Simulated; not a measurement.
An input:

Input:
```yaml
crystal:
  lattice:
    - [-1.655, 1.655, 1.655]
    - [1.655, -1.655, 1.655]
    - [1.655, 1.655, -1.655]
  atoms:
    - { symbol: Ta, position: [0.0, 0.0, 0.0] }
kpoints:
  mp_grid: { grid: [14, 14, 14] }
basis: { xc_grid: 2 }
hamiltonian:
  xc: pbesol
  pseudopotentials: { kind: paw }
scf:
  occupations: { method: gaussian, width: 0.1 }
relax:
  f_tol: 0.02
  max_steps: 150
  cell: {}
output: { eigenvalues: true }
```

**Question.** How many symmetry operations and irreducible k-points will the run report?

**Answer.** 48 operations, 104 of 2744 k-points.

**Question.** With a cutoff of 420 eV, how many plane waves at Γ?

**Answer.** 369.

It took roughly 7 core-seconds on shared server cores.

Space group Im-3m (bcc (W type)). The PBEsol relaxation kept the symmetry of its start. No spin polarisation was allowed. Spin–orbit coupling is left out wherever it is not named.

Potentials: the later of the program's two PAW sets.

The program is a plane-wave DFT code.
